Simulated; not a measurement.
SiC in space group P6_422 (No. 181; Si on 3c, C on 3d) at seven volumes, plane-wave PAW PBE, shape and atoms relaxed at each. One row is withheld.

```tsv
V (Å³/atom)	P (GPa)	gap on the k-mesh (eV)
8.827	24.94	0.70
9.118	15.37	0.76
9.409	7.11	0.82
9.700	0.00	0.87
9.991	-6.12	0.91
10.282	?	?
10.574	-15.89	0.98
```

Fit the shown pressures and predict the withheld one.

P = (3/2)B₀(x^(7/2) − x^(5/2))[1 + (3/4)(B′ − 4)(x − 1)] with x = (V₀/V)^(2/3). Least squares on the six rows gives V₀ = 9.700 Å³/atom, B₀ = 219 GPa, B′ = 4.00. At V = 10.282, x = 0.9619 and P = -11.36 GPa. The run itself gave -11.38 GPa.

Do the same for the gap.

A parabola in y = ln(V/V₀) gives E_g = 0.87 + (1.5)y + (-3)y² eV; at y = 0.0583 that is 0.95 eV. The run gave 0.95 eV.

The start of the workflow was typed in or built on a structure type; neither database checked (COD, Materials Project) lists it. It is not the phase usual at ambient conditions (space group No. 186, 216). The cell was relaxed with PBE under the symmetry of its start; whether a distortion lowers the energy is not shown. Its formation energy is positive at this level, so the cell may be metastable or incomplete.

Potentials: the later of the program's two PAW sets.
